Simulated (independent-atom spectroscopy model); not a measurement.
# X-ray reflectivity of SrTiO₃ / Ir / GaAs

Simulated: specular X-ray reflectivity by Parratt recursion with Névot-Croce roughness and Henke factors; no beam divergence or background; θ is the grazing angle of incidence, not 2θ. Photon energy 8047.8 eV; layers from the top.

```csv
layer,density (g/cm³),thickness (nm),roughness of its top (nm)
SrTiO₃,4.83,10.7,0.73
Ir,19.32,2.59,0.36
GaAs,5.32,substrate,0.19
```

(θ (°), log₁₀ R): (0.100, -0.01), (0.150, -0.02), (0.200, -0.03), (0.250, -0.05), (0.300, -0.09), (0.350, -0.25), (0.400, -0.67), (0.450, -0.95), (0.500, -0.80), (0.550, -0.78), (0.600, -0.90), (0.650, -1.11), (0.700, -1.35), (0.750, -1.48), (0.800, -1.47), (0.850, -1.47), (0.900, -1.54), (0.950, -1.68), (1.000, -1.88), (1.050, -2.07), (1.100, -2.18), (1.150, -2.22), (1.200, -2.26), (1.250, -2.37), (1.300, -2.54), (1.350, -2.77), (1.400, -3.01), (1.450, -3.18), (1.500, -3.28), (1.550, -3.39), (1.600, -3.59), (1.650, -3.93), (1.700, -4.50), (1.750, -5.15), (1.800, -4.81), (1.850, -4.55), (1.900, -4.45), (1.950, -4.37), (2.000, -4.23), (2.050, -4.08), (2.100, -3.97), (2.150, -3.90), (2.200, -3.88), (2.250, -3.89), (2.300, -3.90), (2.350, -3.90), (2.400, -3.91), (2.450, -3.92), (2.500, -3.94), (2.550, -3.98), (2.600, -4.03), (2.650, -4.09), (2.700, -4.15), (2.750, -4.21), (2.800, -4.27), (2.850, -4.35), (2.900, -4.43), (2.950, -4.52), (3.000, -4.62), (3.050, -4.72)

The reflectivity stays below one half from 0.4° on. Away from its ends the grid shows 2 minima deeper than 0.02 in log₁₀ R, and log₁₀ R is -4.7 at 3.05°.
